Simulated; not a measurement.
Consider the following.

Rb$_{2}$InAgCl$_{6}$:
Space group Fm-3m (No. 225); a = b = c = 10.118 Å, α = β = γ = 90.00°

| atom | site | symmetry | x | y | z |
|---|---|---|---|---|---|
| Rb | 8c | -43m | 0.2500 | 0.2500 | 0.2500 |
| In | 4a | m-3m | 0.0000 | 0.0000 | 0.0000 |
| Ag | 4b | m-3m | 0.5000 | 0.5000 | 0.5000 |
| Cl | 24e | 4m.m | 0.0000 | 0.0000 | 0.2462 |
(The calculation used a cell of 10 atoms; values per cell refer to that cell.)

This is the LDA-relaxed structure.

Problem. All from plane-wave PAW LDA, unless another level is named. Estimate the electronic dielectric constant ε∞ (DFPT).

Solution. 4.12.

Problem. Give the Born charges (a third of the trace).

Solution. Rb +1.29, In +3.62, Ag +1.20, Cl -1.23 e.

The first step of the workflow began from a Materials Project structure, measured or hypothetical; the Crystallography Open Database copy checked does not list it. Whether it is the stable phase at ambient conditions was not checked. Symmetry was held in the LDA relaxation. At this level the phase is dynamically unstable (imaginary phonons). The run is not spin-polarised. Scalar-relativistic: spin–orbit coupling is off unless named, which matters more the heavier the elements.

Potentials: the later of the program's two PAW sets.
